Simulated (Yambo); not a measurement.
Yambo run on SnS$_{2}$ (space group P6_3mc, No. 186). The wavefunctions are PBE (stringent potentials; pw.x of Quantum ESPRESSO, ONCV potentials, without SOC) ones on a 3×3×1 mesh (34 occupied bands); a = b = 3.670 Å, c = 11.644 Å, α = β = 90.00°, γ = 120.00°.

Yambo input:

```
rim_cut
gw0
dyson
el_el_corr
HF_and_locXC
ppa
em1d
RandQpts= 1000000
RandGvec= 1 Ry
EXXRLvcs= 102 Ry
VXCRLvcs= 408 Ry
Chimod= "HARTREE"
% BndsRnXp
 9 | 404 |
%
NGsBlkXp= 12 Ry
% LongDrXp
 1.0 | 1.0 | 1.0 |
%
PPAPntXp= 27.2114 eV
% GbndRnge
 1 | 404 |
%
GTermKind= "none"
DysSolver= "n"
ExtendOut
% QPkrange
 1 | 1 | 34 | 35 |
 2 | 2 | 35 | 35 |
%
```

k points by index: 1 = Γ, 2 = (0, 0.333, 0).

Resulting energies as the program prints them:

```
#    K-point    Band    Eo [eV]    E [eV]    E-Eo [eV]    Vxc [eV]    Vnlxc [eV]    Sc|Eo [eV]    Sc|E [eV]    dSc/dw|Eo [eV]    Re(Z)    Im(Z)
#
    1    34    0.000000    -0.643807    -0.643807    -13.52601    -16.20929    1.847540    2.039475    -8.111084    0.770368    -0.001470
    1    35    1.715232    2.021267    0.306035    -13.12496    -9.071152    -3.668677    -3.747771    -7.030517    0.794679    -0.001324
    2    35    1.581547    1.857831    0.276284    -12.69523    -8.980499    -3.366811    -3.438449    -7.053503    0.794146    -0.001339
```
(The two width columns are left out.) Convergence of these settings isn't established.

Geometry relaxed with PBE+D3(BJ).

This is not the ordinary phase of the substance; no match was found in the copy of COD used, and its stability was not checked.
